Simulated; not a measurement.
# Property card for two-dimensional Ti3N2S2

Ti3N2S2:
```xyz
7
Lattice="3.1324 0.0000 0.0000 -1.5662 2.7128 0.0000 0.0000 0.0000 42.0000" Properties=species:S:1:pos:R:3 pbc="T T F"
S      0.0000     0.0000    17.0838
Ti     0.0000     1.8085    18.6573
N      1.5662     0.9043    19.7857
Ti     0.0000     0.0000    21.0000
N      0.0000     1.8085    22.2143
Ti     1.5662     0.9043    23.3427
S      0.0000     0.0000    24.9162
```
Free-standing layer in the xy plane with vacuum along z and no interaction between images.

Method: PBE (plane waves, PAW). Lattice and atoms are relaxed at this level; other levels are named.

Structure:

```
Property                                     Value
-------------------------------------  -----------
In-plane lattice                       a = 3.132 Å
Distance between the outermost nuclei       7.83 Å
```

Electronic structure:

```
Property                Result
--------------------  --------
Electronic character  metallic
Work function          5.66 eV
```

Phonons:

```
Property                                          Result
-----------------------------  -------------------------
Highest zone-centre frequency                   533 cm⁻¹
Dynamical stability at Γ       no clearly imaginary mode
```

Space group P-3m1 (M3X2T2 MXene-type). The layer was typed in or built on a layer type; whether it exists free-standing was not checked. Symmetry was held in the PBE relaxation. No spin polarisation was allowed. As this level gives no gap, phonon frequencies hold no LO–TO term and depend on the k-mesh and smearing (Fermi–Dirac, 0.1 eV here).

Potentials: the later of the program's two PAW sets.
